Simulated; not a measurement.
# CmCu3 in the TiAl3-type structure

Method: PBEsol, scalar-relativistic; collinear spin; PAW, 420 eV, Γ-centred 10×10×10 mesh, 0.05 eV Gaussian smearing; PAW files: the program's generated set soft_2.

```xyz
4
Lattice="-2.1004 2.1004 3.6266 2.1004 -2.1004 3.6266 2.1004 2.1004 -3.6266" Properties=species:S:1:pos:R:3 pbc="T T T"
Cm    0.0000    0.0000    0.0000
Cu    0.0000    0.0000    3.6266
Cu    0.0000    2.1004    1.8133
Cu    2.1004    0.0000    1.8133
```

The cell came from substitution into a structure type; no database entry of this phase was matched, which doesn't show that none exists.

Magnetic state: ferromagnetic, site spin moments Cm 6.55; Cu 0.05 μB.

Path: Γ–X–P–N–Γ–M–S | S0–Γ | X–R | G–M, with Γ = (0.000, 0.000, 0.000), X = (0.000, 0.000, 0.500), P = (0.250, 0.250, 0.250), N = (0.000, 0.500, 0.000), M = (0.500, 0.500, -0.500), S = (0.334, 0.666, -0.334), S0 = (-0.334, 0.334, 0.334), R = (-0.168, 0.168, 0.500), G = (0.500, 0.500, -0.168) in reciprocal vectors of the calculation's cell.

Is it a metal or an insulator, and if it has a gap, where are the band edges on this path?

A metal: bands cross the Fermi level.

Levels between -4 and 4 eV from the Fermi level at the path's named points:
```tsv
point	spin	below E_F (eV)	above E_F (eV)
Γ	up	-3.66 -3.60 -3.31 -3.31 -3.26 -3.26 -3.15 -2.94 -2.94 -2.70 -2.68 -2.60 -2.60 -2.49 -2.45 -2.35 -2.33 -2.31 -2.31 -2.31	0.45 0.57 0.57 2.17 3.69
Γ	down	-3.48 -3.44 -3.23 -3.23 -3.16 -3.16 -2.82 -2.82 -2.69 -2.66 -2.62 -2.31 -2.28	0.49 0.70 0.88 0.88 1.02 1.02 1.02 1.30 1.40 1.40 2.79
X	up	-3.87 -3.87 -3.62 -3.52 -3.33 -3.31 -3.29 -3.29 -2.96 -2.87 -2.72 -2.54 -2.53 -2.51 -2.46 -2.39 -2.37 -2.17 -2.11 -2.07 -1.95 -0.95 -0.73	0.50 1.16 2.30 2.35
X	down	-3.68 -3.60 -3.31 -3.27 -3.25 -3.21 -2.97 -2.89 -2.86 -2.81 -2.62 -2.38 -2.32 -2.29 -0.96 -0.48 -0.05	0.71 1.27 1.32 1.32 1.37 1.38 2.05 2.15 2.87 3.13
P	up	-3.95 -3.47 -3.43 -3.43 -3.25 -3.20 -3.20 -2.98 -2.84 -2.73 -2.51 -2.51 -2.46 -2.40 -2.38 -2.38 -2.18 -2.18 -1.90 -1.85 -1.40 -0.80 -0.80	1.75 1.75
P	down	-3.79 -3.24 -3.14 -3.14 -3.07 -3.07 -2.91 -2.90 -2.75 -2.39 -2.39 -2.37 -1.80 -1.71 -0.72 -0.72	1.10 1.10 1.34 1.34 1.36 1.38 1.54 2.54 2.54
N	up	-3.82 -3.80 -3.66 -3.62 -3.46 -3.38 -3.35 -3.26 -3.25 -3.10 -3.04 -2.85 -2.74 -2.41 -2.36 -2.35 -2.29 -2.17 -2.08 -2.04 -1.88 -1.70 -0.76	0.41 2.89 3.26 3.29
N	down	-3.58 -3.52 -3.52 -3.37 -3.37 -3.28 -3.25 -3.12 -3.10 -3.02 -2.63 -2.47 -2.41 -2.20 -1.78 -0.33	0.60 0.92 1.16 1.18 1.32 1.38 1.42 1.46 3.65
M	up	-3.94 -3.94 -3.85 -3.29 -3.29 -3.18 -3.08 -3.04 -2.58 -2.58 -2.37 -2.33 -2.30 -2.30 -2.15 -2.13 -2.13 -2.08 -2.08 -1.87	0.12 1.89 1.89 3.59 3.99 3.99
M	down	-3.97 -3.85 -3.85 -3.60 -3.09 -2.93 -2.93 -2.63 -2.50 -2.30 -2.29 -2.25 -2.25 -2.09	0.51 0.56 0.56 1.09 1.23 1.23 1.39 1.42 2.87 2.87
S and S0	up	-3.89 -3.87 -3.62 -3.61 -3.35 -3.29 -3.17 -3.12 -3.00 -2.97 -2.85 -2.52 -2.43 -2.31 -2.27 -2.22 -2.16 -2.13 -1.99 -1.83 -1.74 -1.70	0.88 2.12 3.18 3.98
S and S0	down	-3.70 -3.64 -3.46 -3.45 -3.18 -2.97 -2.96 -2.90 -2.69 -2.64 -2.52 -2.25 -2.11 -1.83 -1.67	0.79 1.05 1.11 1.30 1.33 1.38 1.39 1.87 2.90
R and G	up	-3.92 -3.85 -3.77 -3.57 -3.52 -3.31 -3.15 -3.10 -3.04 -2.95 -2.86 -2.81 -2.46 -2.45 -2.39 -2.35 -2.35 -2.14 -2.11 -1.87 -1.78 -1.45 -0.88 -0.86	2.04 2.68 2.73
R and G	down	-3.68 -3.63 -3.51 -3.35 -3.32 -3.16 -3.02 -2.90 -2.89 -2.67 -2.64 -2.36 -2.33 -2.05 -1.40 -0.83 -0.72	1.06 1.27 1.28 1.33 1.33 1.35 1.52 2.79 3.45 3.59
```

Without a U the 5f levels of Cm lie too near the Fermi level, so their share of the states there, and what hangs on it, is overstated. For elements this heavy, spin–orbit coupling would shift levels and gaps; it isn't included here. The run wasn't fully tested for a lower electronic state. Site moments are of spin, integrated over atomic spheres. No antiparallel order was tried.

The run behind this (4 atoms in its input, 2 SCF iterations) took 12 s (wall time) on 4 threads (processor not recorded). The program was a development build.
